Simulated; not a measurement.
MgSe (zinc blende, F-43m), the unnamed program at the PBE level (PAW). The conduction-band minimum lies at Γ, with 1 equivalent valley. Second derivatives d²E/dk² of the lowest band at one valley (eV·Å²), along Cartesian directions:

```tsv
direction	d²E/dk²
[100]	40.03
[010]	40.03
[001]	40.03
[110]	40.02
[101]	40.02
[011]	40.02
```

Find the principal effective masses, the density-of-states mass and the conductivity mass.

Off-diagonal terms follow from H_xy = H[110] − (H_xx + H_yy)/2, and m*/mₑ = 7.620 eV·Å² over each eigenvalue: 0.19, 0.19, 0.19. One valley's DOS mass (m₁m₂m₃)^(1/3) = 0.19, conductivity mass 3/(Σ 1/mᵢ) = 0.19 mₑ.

What effective density of states Nc follows at 300 K for parabolic valleys?

Nc = 2.509e19 × 1 × (0.19)^(3/2) ≈ 2.1e18 cm⁻³.

The workflow started from a Materials Project entry (that database holds measured and hypothetical structures alike); the Crystallography Open Database copy checked does not list it. COD files the formula under space group No. 225, so this cell is another polymorph or a model. Whether it is the stable phase at ambient conditions was not checked. Symmetry was held in the PBE relaxation; its stability against distortions is not shown here. Scalar-relativistic: spin–orbit coupling is off unless named, which matters more the heavier the elements.

Potentials: the later of the program's two PAW sets.

Edges and masses are those of Kohn–Sham bands, whose gap is no quasiparticle gap.
